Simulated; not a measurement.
Relaxed-ion elastic tensor of BAs (zinc blende, F-43m) in GPa (Voigt order), plane-wave PAW PBEsol; density 5.25 g/cm³, 13.55 Å³ per atom.

|  | 1 | 2 | 3 | 4 | 5 | 6 |
|---|---|---|---|---|---|---|
| 1 | 278 | 71.7 | 71.7 | 0.0 | 0.0 | 0.0 |
| 2 | 71.7 | 278 | 71.7 | 0.0 | 0.0 | 0.0 |
| 3 | 71.7 | 71.7 | 278 | 0.0 | 0.0 | 0.0 |
| 4 | 0.0 | 0.0 | 0.0 | 150 | 0.0 | 0.0 |
| 5 | 0.0 | 0.0 | 0.0 | 0.0 | 150 | 0.0 |
| 6 | 0.0 | 0.0 | 0.0 | 0.0 | 0.0 | 150 |

Q: Is the crystal mechanically stable?

A: Yes: the smallest eigenvalue of C is 150 GPa.

Q: Work out the Voigt, Reuss and Hill averages.

A: K_V = 140, K_R = 140, K_H = 140; G_V = 131, G_R = 127, G_H = 129 GPa.

Q: Give Young's modulus, Poisson's ratio, Pugh's ratio and the universal anisotropy index.

A: E = 9KG/(3K + G) = 296 GPa; ν = 0.15; K/G = 1.09 (brittle by the Pugh limit of 1.75); A_U = 5G_V/G_R + K_V/K_R − 6 = 0.17.

Q: Estimate the sound speeds and the Debye temperature.

A: v_l = √((K + 4G/3)/ρ) = 7710 m/s, v_t = √(G/ρ) = 4960 m/s, mean 5440 m/s; Θ = (h/k)(3n/4πV)^(1/3) v_m = 680 K.

Q: Give the Zener ratio and Young's modulus along [100], [110] and [111].

A: A = 2C44/(C11 − C12) = 1.46; 1/E = S11 − 2(S11 − S12 − S44/2)Γ with Γ = 0, 1/4, 1/3 gives 248, 306, 332 GPa.

The PBEsol relaxation kept the symmetry of its start.

Potentials: the earlier of the program's two PAW sets. The files were generated under PBE; for other functionals the program regenerates the frozen cores, and for LDA and PBEsol the local potential too.
